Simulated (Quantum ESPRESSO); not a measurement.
Sr2ZnWO6, space group I4/mmm (No. 139):

```xyz
10
Lattice="0.0000 3.9952 4.1162 3.9952 0.0000 4.1162 3.9952 3.9952 0.0000" Properties=species:S:1:pos:R:3 pbc="T T T"
Sr     5.9928     5.9928     6.1744
Sr     1.9976     1.9976     2.0581
Zn     3.9952     3.9952     4.1162
W      0.0000     0.0000     0.0000
O      3.9952     3.9952     6.2887
O      3.9952     3.9952     1.9438
O      6.0636     3.9952     4.1162
O      1.9267     3.9952     4.1162
O      3.9952     6.0636     4.1162
O      3.9952     1.9267     4.1162
```
The cell was made here from a computed Materials Project entry: strained by +2 % along the cube axis and by -1 % across it, atoms relaxed (PBE without dispersion, pw.x of a modified build of Quantum ESPRESSO, symmetry kept). The parent is Sr2ZnWO6 in Fm-3m; whether this form has been observed was not checked. Stability against distortions was not tested. The run has no spin polarisation.

```json
[
 {"site": "Sr", "Wyckoff letter": "d", "site symmetry": "-4m2"},
 {"site": "Zn", "Wyckoff letter": "b", "site symmetry": "4/mmm"},
 {"site": "W", "Wyckoff letter": "a", "site symmetry": "4/mmm"},
 {"site": "O1", "Wyckoff letter": "e", "site symmetry": "4mm"},
 {"site": "O2", "Wyckoff letter": "h", "site symmetry": "m2m"}
]
```

Cores are frozen. Against all-electron runs on small test molecules, this scheme's |Vzz| missed by +4 % on Zn, −2 to +6 % on O. W had no test against all-electron runs. Spin–orbit coupling is left out, a limit on W.

**Question.** Where does symmetry force the field gradient to vanish or to be axial, and what does PBE PAW (JTH datasets; density from pw.x of Quantum ESPRESSO, gradients reconstructed from it by a script) give?

**Answer.** 
```
site                                by symmetry  Vzz (a.u.)   η_Q
----  -----------------------------------------  ----------  ----
Sr    axial, η = 0 (an axis of order 3 or more)  under 0.02     –
Zn    axial, η = 0 (an axis of order 3 or more)       0.329  0.00
W     axial, η = 0 (an axis of order 3 or more)       0.419  0.00
O1    axial, η = 0 (an axis of order 3 or more)       0.227  0.00
O2                                    η is free       0.242  0.32
```
